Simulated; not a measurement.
The cell whose phonons are given is a generated cell of Ag: the first start was made by placing the elements on the sites of a structure type, and the end was not matched to a known phase here, so it may be hypothetical. Known forms of Ag include space group No. 225.

Phonons of a relaxed structure of Ag by density-functional perturbation theory (low response-accuracy setting, no LO–TO term) at Γ and zone-boundary points with q components 0 or ½ of the primitive reciprocal vectors. The numbers are results of PBEsol (plane waves to 420 eV, PAW, scalar-relativistic), not measurements. Γ-centred k-mesh 20×20×10, Fermi–Dirac smearing 0.05 eV. The values are rounded to 5 cm⁻¹; in metals and narrow-gap cells they move by 10 % and more with mesh and smearing.

```
CELL_PARAMETERS angstrom
      2.85578     0.00000     0.00000
     -1.42789     2.47317     0.00000
      0.00000     0.00000     4.72340
ATOMIC_POSITIONS crystal
  Ag 0.33333 0.66667 0.25000
  Ag 0.66667 0.33333 0.75000
```

Space group P6₃/mmc (No. 194), hcp (Mg type).

```
q            wavenumbers (cm⁻¹; i marks imaginary)
-----------  -------------------------------------
Γ                             0 (×3), 65 (×2), 170
M (½, 0, 0)             80, 90, 115, 135, 160, 175
A (0, 0, ½)                      50 (×4), 125 (×2)
L (½, 0, ½)            95 (×2), 100 (×2), 175 (×2)
```

**Question.** What do these wavenumbers say about the structure?

**Answer.** No instability shows at these points (nothing beyond 15i cm⁻¹, the threshold used here). Other wavevectors were not sampled, so this does not prove stability.

No spin polarisation in the result.
